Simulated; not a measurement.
An input:

Input:
```yaml
crystal:
  lattice:
    - [3.0991001944, 0.0, 0.0]
    - [-1.5495500972, 2.6838994973, 0.0]
    - [0.0, 0.0, 3.4958438777]
  atoms:
    - { symbol: Si, position: [0.0, 0.0, 0.0] }
    - { symbol: Mo, position: [0.3333333333, 0.6666666667, 0.5] }
kpoints:
  mp_grid: { grid: [15, 15, 12] }
basis: { xc_grid: 2 }
hamiltonian:
  xc: pbesol
  pseudopotentials: { kind: paw }
scf:
  occupations: { method: gaussian, width: 0.05 }
relax:
  f_tol: 0.002
  max_steps: 60
  cell: { stress_tol: 0.015 }
output: { eigenvalues: true }
```

### Question
How many symmetry operations and irreducible k-points will the run report?

### Answer
12 operations, 189 of 2700 k-points.

### Question
With a cutoff of 420 eV, how many plane waves at Γ?

### Answer
563.

It took about 50 core-seconds (a rough figure) on shared server cores.

Space group P-6m2. The first step of the workflow began from a Materials Project structure, measured or hypothetical; the Crystallography Open Database copy checked does not list it. Whether it is the stable phase at ambient conditions was not checked. The PBEsol relaxation kept the symmetry of its start; whether a distortion lowers the energy is not shown. No spin polarisation was allowed.

Potentials: the later of the program's two PAW sets.

The program is a plane-wave DFT code.
